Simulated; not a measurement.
## MgCl2: what symmetry allows forces and stress to be

```yaml
crystal:
  lattice:
    - [3.93179, 0.00000, 0.00000]
    - [0.00000, 3.93179, 0.00000]
    - [0.00000, 0.00000, 5.32204]
  atoms:
    - { symbol: Mg, position: [0.50000, 0.50000, 0.00000] }
    - { symbol: Cl, position: [0.00000, 0.50000, 0.22200] }
    - { symbol: Cl, position: [0.50000, 0.00000, 0.77800] }
```

Level of theory: DFT PBE, scalar-relativistic, plane waves, PAW.

Plane waves to 420 eV, a k mesh through Γ of 6×6×4 on the computed 3-atom cell and Gaussian smearing (0.02 eV); no spin polarisation.

This distorted cell has space group P-4m2, with 8 operations.

Question: Without a calculation: in which directions can each atom feel a force?

Answer: A force must be left unchanged by every operation that keeps its atom in place, so it lies in the space that those operations leave fixed. Atoms that the group maps onto each other feel forces of one size.
```tsv
atom	site symmetry	operations at the site	equivalent to atom	allowed force (Cartesian)
Mg1	-4m2	8	1	none
Cl2	2mm.	4	2	along (0.00, 0.00, 1.00)
Cl3	2mm.	4	2	along (0.00, 0.00, 1.00)
```

That leaves 1 independent force component of 9. A relaxation in this cell that keeps the symmetry moves the atoms in these directions alone.

Question: And the stress tensor?

Answer: It must be invariant under the point group, which leaves 2 independent components: yz, xz, xy vanish; xx = yy.

Question: Do the computed values obey this?

Answer: Yes. Forces (eV/Å):
```
Mg1  0.000  0.000  0.000
Cl2  0.000  0.000  0.770
Cl3  0.000  0.000 -0.770
```

Stress (GPa, compression positive, xx yy zz yz xz xy): 3.73 3.73 3.96 0.00 0.00 0.00. The program imposes the same operations on density, forces and stress, so this confirms the analysis and is no independent test of the calculation.

The cell holds layers, and where no dispersion correction was added their binding is poorly described.

This form isn't the usual stable structure of the compound.

Time and hardware: the PBE single point behind this (3 atoms in its input) took 3.1 s (wall time) on one thread (processor not recorded). The program was a development build.
